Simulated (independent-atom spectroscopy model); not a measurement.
## Electron backscattering and penetration of NaCuPO₄

Material: NaCuPO₄, density 3.457 g/cm³ (from a DFT-relaxed cell). Monte Carlo simulation with 6000 electron tracks, free-atom Dirac elastic cross sections and the Joy-Luo stopping power; no straggling, secondaries or channelling.

Beam tilt 70° from the normal.

```csv
beam (keV),backscatter coefficient,mean exit energy / beam energy,depth holding 99 % of tracks (nm),median deposition depth (nm),radius holding 90 % of exits (nm)
3,0.48,0.73,91,20,68
10,0.49,0.77,660,160,480
20,0.51,0.77,2200,540,1600
```

Run: 0.57 s of CPU time on 1 thread of Intel(R) Xeon(R) Processor @ 2.60GHz (shared host), peak memory 0.87 GiB.
